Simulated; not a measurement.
Is this NbTe4Mo stable against decomposition?

These are results of an electronic-structure code, DFT PBE, scalar-relativistic, plane waves, PAW, not measurements. All cells share a 420 eV cutoff and Γ-centred k meshes spaced at most about 0.3 Å⁻¹ (about 0.25 or finer for metals, 2π included). No spin polarisation.

Formation energies are uncorrected and refer to the elements' standard structures at the same level.

All energies are static (0 K, no zero-point motion). For metals, differences of a few meV/atom aren't resolved. No dispersion correction is applied, so the spacing and binding between layers, chains or molecules are poorly described (NbTe4Mo P-6m2, Te2Mo P6_3/mmc, NbTe2 C2/m). These runs have no spin–orbit coupling, which can matter for Te. The reference form of Te is held partly by dispersion forces, which this level lacks.

The competitors are the elements and 10 reference phases of this chemical system (from databases or known types, among them Nb2Te3, Nb3Te, Nb3Te4, Nb5Te4, NbTe, NbTe2, NbTe4, Te2Mo), relaxed at the same level; other known phases may be missing.

The candidate was reached from: Nb and Mo ordered on 2H molybdenite sites.

```yaml
crystal:
  lattice:
    - [3.62338, 0.00000, 0.00000]
    - [-1.81169, 3.13794, 0.00000]
    - [0.00000, 0.00000, 14.73590]
  atoms:
    - { symbol: Nb, position: [0.00000, 0.00000, 0.00000] }
    - { symbol: Te, position: [0.00000, 0.00000, 0.37898] }
    - { symbol: Te, position: [0.33333, 0.66667, 0.87328] }
    - { symbol: Te, position: [0.00000, 0.00000, 0.62102] }
    - { symbol: Te, position: [0.33333, 0.66667, 0.12672] }
    - { symbol: Mo, position: [0.33333, 0.66667, 0.50000] }
```

The lowest competing mixture at this composition:

```tsv
phase	space group	source	share of atoms	ΔE_f (eV/atom)
Te2Mo	P6_3/mmc (No. 194)	Materials Project	0.5000	-0.267
NbTe2	C2/m (No. 12)	COD	0.5000	-0.462
```

**Question.** What are the hull's energy here, the candidate's formation energy and its margin?

**Answer.** The hull lies at -0.365 eV/atom, the weighted sum of the last column. The candidate has -0.346 eV/atom, which is 19 meV/atom above it. The candidate matches no cell in the subsets of the Crystallography Open Database and the Materials Project at hand. That margin is within the range where metastable phases are often made. Whether it is a true minimum wasn't tested by phonons.
